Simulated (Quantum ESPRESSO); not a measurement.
# MgSe (changed cell): field gradients at the nuclei

```xyz
2
Lattice="0.0000 2.7474 2.7064 2.7474 0.0000 2.7064 2.7474 2.7474 0.0000" Properties=species:S:1:pos:R:3 pbc="T T T"
Mg     0.0000     0.0000     0.0000
Se     2.7474     2.7474     2.7064
```
The cell was made here from a computed Materials Project entry: strained by -1 % along the cube axis and by +0.5 % across it, atoms relaxed (PBE without dispersion, pw.x of a modified build of Quantum ESPRESSO, symmetry kept). The parent is MgSe in Fm-3m; whether this form has been observed was not checked. Stability against distortions was not tested.

Convention: |Vzz| is the largest principal value, η_Q = (Vxx − Vyy)/Vzz, |C_Q| = |eQVzz/h|. Cores are frozen. Mg had no test against all-electron runs. The structure is static (0 K, no zero-point motion).

Quadrupole moments taken as inputs (sizes, barn, from the tables of PySCF and pymatgen): ²⁵Mg 0.199.

Q: What do the calculations give at each independent site (field gradients by PBE PAW (JTH datasets; density from pw.x of Quantum ESPRESSO, gradients reconstructed from it by a script), 20 Ha, k-mesh 7×7×7 through Γ)?

A: 
| site | site symmetry | Vzz (a.u.) | η_Q | ∣C_Q∣ (MHz) |
|---|---|---|---|---|
| Mg (atom 1) | 4/mmm | -0.025 | 0.00 | 1.16 (²⁵Mg) |
| Se (atom 2) | 4/mmm | under 0.02 | – | – |
